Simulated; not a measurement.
## RaAg, relaxed from a CuAu-type start to space group Pm-3m (read at 0.02 Å): a workflow

Level of theory: DFT, r²SCAN, scalar-relativistic, no spin polarisation; plane waves to 600 eV with PAW datasets, Γ-centred 8×8×8 mesh, 0.05 eV Gaussian smearing; PAW files: the program's generated set soft_2.

The start was a prototype's sites filled with these elements, not a measured cell.

The start:

```yaml
crystal:
  lattice:
    - [3.95594, 0.00000, 0.00000]
    - [0.00000, 3.95594, 0.00000]
    - [0.00000, 0.00000, 5.18510]
  atoms:
    - { symbol: Ra, position: [0.00000, 0.00000, 0.00000] }
    - { symbol: Ag, position: [0.50000, 0.50000, 0.50000] }
```

The first steps of the search for zero pressure:

| run | level | k-mesh | kind | V (Å³/atom) | P (GPa) | gap on the mesh (eV) |
| --- | --- | --- | --- | --- | --- | --- |
| 1 | PBE | 6×6×4 | fixed cell | 40.57 | -1.0 | metal |
| 2 | PBE | 6×6×4 | shape and atoms relaxed, volume fixed | 40.57 | -1.1 | metal |

**Question.** At which volume does r²SCAN reach zero pressure?

**Answer.** 37.54 Å³/atom, about 7.5 % under the start.

The steps that followed:

| run | level | k-mesh | kind | V (Å³/atom) | P (GPa) | E − E(final) (meV/atom) | gap on the mesh (eV) |
| --- | --- | --- | --- | --- | --- | --- | --- |
| 3 | PBE | 6×6×4 | shape and atoms relaxed, volume fixed | 40.28 | -1.0 | – | metal |
| 4 | PBE | 6×6×4 | shape and atoms relaxed, volume fixed | 38.27 | -0.1 | – | metal |
| 5 | r²SCAN | 8×8×8 | shape and atoms relaxed, volume fixed | 38.27 | -0.4 | 0.9 | metal |
| 6 | r²SCAN | 8×8×8 | shape and atoms relaxed, volume fixed | 38.12 | -0.3 | 0.5 | metal |
| 7 | r²SCAN | 8×8×8 | shape and atoms relaxed, volume fixed | 37.54 | 0.0 | 0.0 | metal |

The final structure (symmetry read at 0.01 Å). It takes space group Pm-3m (No. 221, cubic). Conventional cell: a = 4.219 Å, b = 4.219 Å, c = 4.219 Å, α = 90.00°, β = 90.00°, γ = 90.00°. Ra (site symmetry m-3m) is surrounded by 8 Ag at 3.65 Å. Ag (site symmetry m-3m) is surrounded by 8 Ra at 3.65 Å. (Neighbours are counted to 15 % beyond the shortest distance.)

```json
{"atom": "Ra", "site": "1a", "symmetry": "m-3m", "x": "0.0000", "y": "0.0000", "z": "0.0000"}
{"atom": "Ag", "site": "1b", "symmetry": "m-3m", "x": "0.5000", "y": "0.5000", "z": "0.5000"}
```

- At the final geometry the gap, band path included, is zero (metallic).
- The equation of state gives B0 = 24 GPa.
- Against the elements' standard states, run alike and uncorrected, the formation energy is -0.13 eV/atom.
- The runs in the table took roughly 7 core-minutes.

**Reading the result.**

The calculation's cell holds 39 valence electrons, an odd number. Without magnetic order each band takes two, so one stays part-filled and the crystal must be a metal.

Spin–orbit coupling, which matters for such heavy elements, is left out.
